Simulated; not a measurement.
A relaxed structure of Mo₂N. Method: r2SCAN (plane waves to 500 eV, PAW, scalar-relativistic).

```cif
data_Mo4N2
_chemical_formula_sum 'N2 Mo4'
_space_group_name_H-M_alt 'P 1'
_space_group_IT_number 1
_cell_length_a 4.97685
_cell_length_b 4.97685
_cell_length_c 4.97685
_cell_angle_alpha 129.396
_cell_angle_beta 129.396
_cell_angle_gamma 74.375
loop_
_space_group_symop_operation_xyz
  'x, y, z'
loop_
_atom_site_label
_atom_site_type_symbol
_atom_site_fract_x
_atom_site_fract_y
_atom_site_fract_z
_atom_site_occupancy
N1 N 0.50000 0.50000 0.00000 1
N2 N 0.25000 0.75000 0.50000 1
Mo1 Mo 0.76342 0.76342 0.00000 1
Mo2 Mo 0.98658 0.48658 0.50000 1
Mo3 Mo 0.23658 0.23658 0.00000 1
Mo4 Mo 0.51342 0.01342 0.50000 1
```

Question: Determine the symmetry and give the standard cell with its independent sites.

Answer: Space group I4₁/amd, origin choice 1 (No. 141); a = 4.254 Å, b = 4.254 Å, c = 7.930 Å, α = 90.00°, β = 90.00°, γ = 90.00°

| atom | site | symmetry | x | y | z |
|---|---|---|---|---|---|
| N | 4b | -4m2 | 0.0000 | 0.0000 | 0.5000 |
| Mo | 8e | 2mm. | 0.0000 | 0.0000 | 0.2366 |

This is the anti-anatase type.

Question: Give the shortest distances between elements (the closest pairs, up to four, under 3.6 Å).

Answer: Mo–N 2.09 Å; Mo–Mo 2.77 Å; N–N 2.91 Å.

Volume per atom: 11.96 Å³
Band gap: zero (metallic)
Density of states at the Fermi level: about 0.65 states/eV/atom (0.05 eV Fermi–Dirac broadening, 12×12×12 k-mesh)

No spin polarisation in the result.

The run could not lose the symmetry of its start.
